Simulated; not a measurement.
**Ta$_{3}$Ru under strain**

Level of theory: DFT r2SCAN, scalar-relativistic, plane waves, PAW. Settings: 500 eV cutoff, 14×14×14 k-mesh, Gaussian smearing of 0.10 eV, no spin polarisation.

The relaxed crystal:

```
Ta Ru
1.0
     0.00000    3.21452    3.21452
     3.21452    0.00000    3.21452
     3.21452    3.21452    0.00000
Ta Ru
3 1
Direct
  0.25000 0.25000 0.25000
  0.75000 0.75000 0.75000
  0.50000 0.50000 0.50000
  0.00000 0.00000 0.00000
```

Deformation: all cell vectors scaled alike, the atoms relaxed, all within the symmetry that the strain leaves. Energies are extrapolated to zero smearing. On this cell's mesh the reference holds a stress of up to 0.11 GPa.

Spin–orbit coupling is left out, which can shift energies with elements as heavy as these.

| strain (%) | ΔE (meV/atom) | a (Å) | b (Å) | c (Å) |
| --- | --- | --- | --- | --- |
| -4.5 | 258.6 | 4.341 | 4.341 | 4.341 |
| -3.0 | 110.0 | 4.410 | 4.410 | 4.410 |
| -1.5 | 26.5 | 4.478 | 4.478 | 4.478 |
| +0.0 | 0.0 | 4.546 | 4.546 | 4.546 |
| +1.5 | 23.4 | 4.614 | 4.614 | 4.614 |
| +3.0 | 90.3 | 4.682 | 4.682 | 4.682 |
| +4.5 | 195.0 | 4.751 | 4.751 | 4.751 |

What stiffness (1/V) d²E/dε² at zero strain does a cubic fit over all points give?

A cubic fit gives (1/V) d²E/dε² = 2162 GPa at zero strain (nine times the bulk modulus at fixed shape).

Time and hardware: 7 of the runs behind this (r2SCAN single point; inputs of 4 atoms) took 38 to 63 s of wall time each (median 47 s), on one thread of Intel Xeon at 2.5 GHz (Skylake/Cascade Lake). Launch command: `dft run input.yaml --threads 1 --pin off --max-ram 2560MiB --backend cpu --events-out ev --progress --plain --runs-dir out`. The hosts were shared, and the program was a development build.
